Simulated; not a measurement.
**Two-dimensional W$_{2}$NTe$_{2}$, first-principles data**

W2NTe2:
```xyz
5
Lattice="3.2177 0.0000 0.0000 -1.6089 2.7866 0.0000 0.0000 0.0000 39.0000" Properties=species:S:1:pos:R:3 pbc="T T F"
Te     0.0000     0.0000    16.2762
W      1.6089     0.9289    18.2712
N      0.0000     0.0000    19.5000
W      0.0000     1.8577    20.7288
Te     0.0000     0.0000    22.7238
```
Free-standing layer in the xy plane with vacuum along z and no interaction between images.

Method: the unnamed program at the r²SCAN+D4 level (PAW). Lattice and atoms are relaxed at this level; other levels are named.

**Structure**

```json
{
  "In-plane lattice": "a = 3.218 Å",
  "distance_between_the_outermost_nuclei": "6.45 Å"
}
```

**Electronic structure**

```json
{
  "electronic_character": "metallic",
  "work_function": "3.48 eV",
  "Gap with spin–orbit coupling": "none"
}
```

**Charges**

```json
{
 "bader_charges": "Te -0.28, W +1.09, N -1.61 e"
}
```

Space group P-3m1 (M2XT2 MXene (hcp sites)-type). The layer was typed in or built on a layer type; whether it exists free-standing was not checked. Symmetry was held in the r²SCAN+D4 relaxation; its stability against distortions is not shown here. The workflow began spin-polarised and lost its moments. Scalar-relativistic: spin–orbit coupling is off unless named, which matters more the heavier the elements.

Potentials: the later of the program's two PAW sets.
